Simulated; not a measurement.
A scan (energy against volume; even scaling of the relaxed cell, symmetry kept) gave these values. These are PBEsol (plane waves to 420 eV, PAW, scalar-relativistic) values and carry that method's errors.

The bulk modulus at fixed cell shape B₀ (third-order Birch-Murnaghan fit) is 42.8 GPa, the pressure derivative B₀′ (fit) is 6.7 and the equilibrium volume of the fit comes out as 16.44 Å³/atom.

### Question
Of these crystals, all scanned alike, which one is it?
(A) Al₂O₃ (corundum)
(B) HgO (space group Pnma)
(C) IrO₂ (rutile)

### Answer
B, HgO (space group Pnma). The others have, for the bulk modulus at fixed cell shape: IrO2 306 GPa, Al2O3 242 GPa

All were relaxed with their symmetry unable to fall. IrO2 is run without spin polarisation and with no Hubbard U. Spin-orbit coupling is left out. With the shape held, the modulus is that of even scaling; a crystal free to change shape is softer.

(A scan under strain: stresses follow from slopes of the energy per volume, elastic moduli from its curvatures.)
